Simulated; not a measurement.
A relaxed structure of Co. Computed with PBEsol (plane waves to 420 eV, PAW, scalar-relativistic).

```xyz
2
Lattice="2.4573 0.0000 0.0000 -1.2286 2.1281 0.0000 0.0000 0.0000 3.9686" Properties=species:S:1:pos:R:3 pbc="T T T"
Co     0.0000     1.4187     2.9765
Co     1.2286     0.7094     0.9922
```

Find the space group and the Wyckoff positions (tolerance 0.01 Å).

Space group P6₃/mmc (No. 194); a = b = 2.4573 Å, c = 3.9686 Å, α = β = 90.00°, γ = 120.00°

```
atom  site  symmetry       x       y       z
----  ----  --------  ------  ------  ------
Co      2d      -6m2  0.6667  0.3333  0.2500
```

This is the hcp (Mg type).

Give the shortest distances between elements (the closest pairs, up to four, under 3.6 Å).

Co–Co 2.44 Å.

The volume per atom is 10.38 Å³ and the band gap is zero (metallic). The density of states at the Fermi level comes out as about 0.83 states/eV/atom (0.05 eV Fermi–Dirac broadening, 22×22×12 k-mesh) and the magnetic moment comes out as net 1.58 μB/atom, ferromagnetic.

Spin state reached: ferromagnetic (net 1.58 μB/atom), from parallel starting moments; other spin orders were not run from this start.

The run could not lose the symmetry of its start; a randomly shaken copy of 2 atoms returns to this structure.

All atoms sit on sites fixed by symmetry, so only the cell could relax.
